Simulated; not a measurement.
AlAs:
```cif
data_AlAs
_chemical_formula_sum 'Al1 As1'
_space_group_name_H-M_alt 'P 1'
_space_group_IT_number 1
_cell_length_a 4.01384
_cell_length_b 4.01384
_cell_length_c 4.01384
_cell_angle_alpha 60.000
_cell_angle_beta 60.000
_cell_angle_gamma 60.000
loop_
_space_group_symop_operation_xyz
  'x, y, z'
loop_
_atom_site_label
_atom_site_type_symbol
_atom_site_fract_x
_atom_site_fract_y
_atom_site_fract_z
_atom_site_occupancy
Al1 Al 0.00000 0.00000 0.00000 1
As1 As 0.25000 0.25000 0.25000 1
```

Relaxed with r²SCAN.

Problem. Give the optical modes at the zone centre with their infrared and Raman activity from DFPT, the unnamed program at the r²SCAN level (PAW).

Solution. Transverse frequencies, without the LO–TO term; a row sums one degenerate level.

```json
[
 {"ω (cm⁻¹)": "358", "degeneracy": "3", "IR ((D/Å)²/amu)": "16.45", "Raman (Å⁴/amu)": "130", "activity": "IR+Raman", "symmetry": "T2"}
]
```

Problem. How high does the top mode go among those that the LO–TO term moves?

Solution. 399 cm⁻¹ for q along x.

Space group F-43m (zinc blende). Symmetry was held in the r²SCAN relaxation.

Potentials: the earlier of the program's two PAW sets. The files were generated under PBE; for other functionals the program regenerates the frozen cores, and for LDA and PBEsol the local potential too.
